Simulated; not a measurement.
In plane-wave PAW PBE, InAs in the hexagonal phase (P6_3mc; In on 2a, In on 2b, As on 2a, As on 2b) relaxes to a = 4.369 Å, c = 14.317 Å. In on 2a has 4 nearest neighbours from 2.68 Å (tetrahedral); In on 2b has 4 nearest neighbours from 2.68 Å (tetrahedral); As on 2a has 4 nearest neighbours from 2.68 Å (tetrahedral); As on 2b has 4 nearest neighbours from 2.68 Å (tetrahedral). Its formation energy from the elements is -0.24 eV/atom, with no fitted shifts.

Electronic character: no gap, with almost no states at the Fermi level (zero-gap or semimetallic).

An equation-of-state fit gives a bulk modulus of 48.3 GPa.

The cell is a constructed one: a structure type filled with these elements; the Crystallography Open Database copy checked does not list it. It is not the phase usual at ambient conditions (space group No. 216). The PBE relaxation kept the symmetry of its start; whether a distortion lowers the energy is not shown. The references are the lowest solids computed at this level, not always the standard phases. Scalar-relativistic: spin–orbit coupling is off unless named, which matters more the heavier the elements.

Potentials: the later of the program's two PAW sets.
